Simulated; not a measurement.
CaO:
```xyz
4
Lattice="4.1494 0.0000 0.0000 0.0000 4.1494 0.0000 0.0000 0.0000 3.2075" Properties=species:S:1:pos:R:3 pbc="T T T"
Ca     2.0747     0.0000     0.9152
Ca     0.0000     2.0747     2.2923
O      0.0000     0.0000     0.0000
O      2.0747     2.0747     0.0000
```

Cartesian axes are those of the cell as given.

Q: Give the high-frequency dielectric tensor and the Born effective charge tensors of the independent atoms from DFPT, the unnamed program at the PBEsol level (PAW).

A: 
ε∞:
```
4.33  0.00  0.00
0.00  4.33  0.00
0.00  0.00  3.71
```
Z* of atom 1 (Ca), rows: field, columns: displacement, in e:
```
2.59  0.00  0.00
0.00  2.59  0.00
0.00  0.00  1.87
```
Z* of atom 3 (O), rows: field, columns: displacement, in e:
```
-2.59   0.00   0.00
 0.00  -2.59   0.00
 0.00   0.00  -1.87
```

Space group P4/nmm. The start of the workflow was typed in or built on a structure type; neither database checked (COD, Materials Project) lists it. It is not the phase usual at ambient conditions (space group No. 225). The PBEsol relaxation kept the symmetry of its start. At this level the phase is dynamically unstable (imaginary phonons). The volume moved by -18 % from the start of the relaxation.

Potentials: the earlier of the program's two PAW sets. The files were generated under PBE; for other functionals the program regenerates the frozen cores, and for LDA and PBEsol the local potential too.
